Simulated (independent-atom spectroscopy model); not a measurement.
**Ion backscattering of Mn₄FeGe₃**

Material: Mn₄FeGe₃, density 7.372 g/cm³ (from a DFT-relaxed cell). Calculated for a thin film: kinematic factor at the mean atomic weight, Rutherford cross section in the laboratory frame with L'Ecuyer screening, area = atoms × cross section. Energy loss, isotope splitting and nuclear resonances are left out, resolution is ideal, and atoms about as light as the ion give no peak.

Input settings:

```yaml
task: "rbs"
elements: ["Mn", "Fe", "Ge"]
counts: [4, 1, 3]
density: 7.372   # g/cm^3
ion: "H"
ion_energy: 0.2   # MeV
scattering_angle: 165   # deg
```

Conditions: 0.2 MeV ¹H ions, scattering angle 165°.

| energy (keV) | assignment | relative intensity | kinematic factor | cross section (b/sr) |
| --- | --- | --- | --- | --- |
| 186.1 | Mn | 81.9 | 0.9304 | 20.6 |
| 186.3 | Fe | 22.1 | 0.9315 | 22.2 |
| 189.4 | Ge | 100.0 | 0.9469 | 33.5 |

**Question.** How do the shares of the listed intensity compare with the atomic fractions?

**Answer.** Ge: 49.0 % of the intensity, 37.5 % of the atoms; Mn: 40.2 % of the intensity, 50.0 % of the atoms; Fe: 10.8 % of the intensity, 12.5 % of the atoms. The Rutherford cross section grows roughly as Z².
